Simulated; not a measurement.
## Convergence test, TeAs

The calculation used DFT PBEsol, scalar-relativistic, plane waves, PAW.

```xyz
2
Lattice="0.0000 2.9677 2.9677 2.9677 0.0000 2.9677 2.9677 2.9677 0.0000" Properties=species:S:1:pos:R:3 pbc="T T T"
Te    2.9677    2.9677    2.9677
As    0.0000    0.0000    0.0000
```

| Item | Value |
| --- | --- |
| Γ-centred k-mesh | 12×12×12 |
| occupation rule | Gaussian smearing, 0.1 eV |
| spin treatment | unpolarised |
| valence charge of the PAW sets | Te 16, As 15 |

The atoms stay fixed while the plane-wave cutoff is varied. ΔE is the energy extrapolated to zero smearing, less that of the reference run (850 eV). The cell isn't necessarily relaxed at this level. Spin–orbit coupling is left out. Pressure is positive in compression and holds a correction for the finite cutoff (Pulay stress).

Times are rough; the reference took 23 s on 1 thread of Intel(R) Xeon(R) Processor @ 2.50GHz (Skylake/Cascade Lake), with other jobs on the host, peak memory 0.51 GiB.

```csv
cutoff (eV),ΔE (meV/atom),P (GPa),plane waves at Γ,wall time (s)
150,37612,3.67,229,3.1
200,6071,-7.89,331,3.7
250,752,-2.77,459,4.5
300,58.7,-2.88,609,4.6
350,?,?,?,?
380,?,?,?,?
420,1.11,-2.91,965,9.8
460,0.57,-2.91,1211,8.8
520,?,?,?,?
600,?,?,?,?
700,0.03,-2.92,2133,16
850,0.00,-2.92,2891,23
```

Task: Fill in the withheld rows.

Result: The withheld rows:

```
cutoff (eV)  ΔE (meV/atom) P (GPa) plane waves at Γ  wall time (s)
        350           3.95    -2.91               749            6.1
        380           1.84    -2.91               893            6.6
        520           0.24    -2.92              1411             14
        600           0.09    -2.92              1807             13
```